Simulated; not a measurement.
Nb2AlB2:
```yaml
crystal:
  lattice:
    - [1.57269, -5.81007, 0.00000]
    - [1.57269, 5.81007, 0.00000]
    - [0.00000, 0.00000, 3.31058]
  atoms:
    - { symbol: Al, position: [0.00000, 0.00000, 0.00000] }
    - { symbol: Nb, position: [0.35800, 0.64200, 0.50000] }
    - { symbol: Nb, position: [0.64200, 0.35800, 0.50000] }
    - { symbol: B, position: [0.21042, 0.78958, 0.00000] }
    - { symbol: B, position: [0.78958, 0.21042, 0.00000] }
```

Relaxed with r²SCAN.

**Question.** Give the Bader charges and basin volumes of the independent atoms, r²SCAN (plane waves, PAW).

**Answer.** 

```csv
atom,Bader charge (e),Bader volume (Å³)
Al1,+0.72,11.5
Nb2,+0.87,14.2
B4,-1.23,10.4
```

Space group Cmmm. The start of the workflow was typed in or built on a structure type; neither database checked (COD, Materials Project) lists it. Its standing as an ambient phase is unchecked. The cell was relaxed with r²SCAN under the symmetry of its start; its stability against distortions is not shown here. No spin polarisation was allowed.

Potentials: the earlier of the program's two PAW sets. The files were generated under PBE; for other functionals the program regenerates the frozen cores, and for LDA and PBEsol the local potential too.
